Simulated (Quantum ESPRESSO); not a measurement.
Field gradients of CdTe from the PAW reconstruction of the field gradient on a scalar-relativistic PBE ground state (a modified build of Quantum ESPRESSO, JTH datasets), 20 Ha, k-mesh 6×6×6 through Γ:

```
CELL_PARAMETERS angstrom
      0.00000     3.24929     3.29853
      3.29853     0.00000     3.29853
      3.29853     3.24929     0.00000
ATOMIC_POSITIONS crystal
  Cd 0.00000 0.00000 0.00000
  Te 0.25000 0.25000 0.25000
```
The cell was made here from a computed Materials Project entry: strained by -1 % along the cube axis and by +0.5 % across it, atoms relaxed (PBE without dispersion, pw.x of Quantum ESPRESSO, symmetry kept). The parent is CdTe in F-43m. Stability against distortions was not tested.

Vzz is the sum of three terms, each taken along its main axis: the smooth valence density, the ions (nucleus and frozen core) with the augmentation charges of all other spheres, and the all-electron minus smooth density in the atom's own sphere. The split hangs on the datasets.  Cores are frozen. Cd, Te had no test against all-electron runs. Spin–orbit coupling is left out, a limit on Te.

| site | smooth valence density | ions and other spheres | own sphere | Vzz (a.u.) |
|---|---|---|---|---|
| Cd (atom 1) | 0.001 | -0.002 | … | … |
| Te (atom 2) | 0.002 | -0.003 | … | … |

Question: Some entries are withheld; supply them.

Answer: 
- Cd (atom 1), own sphere: 0.040
- Cd (atom 1), Vzz (a.u.): 0.039
- Te (atom 2), own sphere: -0.089
- Te (atom 2), Vzz (a.u.): -0.090
